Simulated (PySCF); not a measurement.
Data sheet of C4H6OSe (SMILES C1=C[Se]CCO1)

```csv
quantity,value,level,conditions
dipole moment,1.07 D,"M06-2X/def2-TZVP, PySCF",[1]
dipole moment,1.16 D,"PBE/def2-TZVP, PySCF",[1]
highest occupied level,-6.80 eV,"M06-2X/def2-TZVP, PySCF",[1]
highest occupied level,-4.60 eV,"PBE/def2-TZVP, PySCF",[1]
mean static polarisability,72.9 bohr³,"M06-2X/def2-TZVP, PySCF",[1]
mean static polarisability,75.5 bohr³,"PBE/def2-TZVP, PySCF",[1]
orbital gap,7.65 eV,"M06-2X/def2-TZVP, PySCF",[1]
orbital gap,3.76 eV,"PBE/def2-TZVP, PySCF",[1]
```

[1] gas phase, geometry B3LYP-D3(BJ)/def2-SVP.

Read each number with its level of theory.
